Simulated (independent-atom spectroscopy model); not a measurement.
Calculated for a thin film: kinematic factor at the mean atomic weight, Rutherford cross section in the laboratory frame with L'Ecuyer screening, area = atoms × cross section. Energy loss, isotope splitting and nuclear resonances are left out, resolution is ideal, and atoms about as light as the ion give no peak. Conditions: 0.3 MeV ¹H ions, scattering angle 170°.

Q: Which composition gives this spectrum?

```csv
energy (keV),relative intensity
254.5,2.4
288.6,100.0
```

In this model the signal per atom, relative to the largest, is 0.0725 for the peak at 254.5, 1.00 for the peak at 288.6.

A. MgRh₃
B. MgRh
C. Mg₅Rh₂
D. Mg₃Rh

A: A. Assignments: 254.5 Mg, 288.6 Rh. Intensity over signal per atom gives Mg 2.4/0.0725 ≈ 33, Rh 100.0/1.00 ≈ 100, in the ratio 1 : 3.
